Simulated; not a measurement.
HfO2 (fluorite, Fm-3m) at seven volumes, the unnamed program at the LDA level (PAW), scaled uniformly. One row is withheld.

```json
[
 {"V (Å³/atom)": "9.489", "P (GPa)": "32.44", "gap on the k-mesh (eV)": "3.87"},
 {"V (Å³/atom)": "9.802", "P (GPa)": "19.89", "gap on the k-mesh (eV)": "3.80"},
 {"V (Å³/atom)": "10.115", "P (GPa)": "9.17", "gap on the k-mesh (eV)": "3.73"},
 {"V (Å³/atom)": "10.428", "P (GPa)": "0.00", "gap on the k-mesh (eV)": "3.66"},
 {"V (Å³/atom)": "10.741", "P (GPa)": "-7.84", "gap on the k-mesh (eV)": "3.60"},
 {"V (Å³/atom)": "11.053", "P (GPa)": "-14.55", "gap on the k-mesh (eV)": "3.53"},
 {"V (Å³/atom)": "11.366", "P (GPa)": "?", "gap on the k-mesh (eV)": "?"}
]
```

Question: Fit the shown pressures and predict the withheld one.

Answer: P = (3/2)B₀(x^(7/2) − x^(5/2))[1 + (3/4)(B′ − 4)(x − 1)] with x = (V₀/V)^(2/3). Least squares on the six rows gives V₀ = 10.428 Å³/atom, B₀ = 282 GPa, B′ = 4.17. At V = 11.366, x = 0.9442 and P = -20.30 GPa. The run itself gave -20.28 GPa.

Question: Do the same for the gap.

Answer: A parabola in y = ln(V/V₀) gives E_g = 3.66 + (-2.2)y + (0)y² eV; at y = 0.0861 that is 3.47 eV. The run gave 3.46 eV.

This is a known high-temperature phase of the composition, computed here at zero temperature. The cell at P = 0 was relaxed with LDA under the symmetry of its start. At this level the phase is dynamically unstable (imaginary phonons). No spin polarisation was allowed. Spin–orbit coupling is left out wherever it is not named.

Potentials: the earlier of the program's two PAW sets. The files were generated under PBE; for other functionals the program regenerates the frozen cores, and for LDA and PBEsol the local potential too.
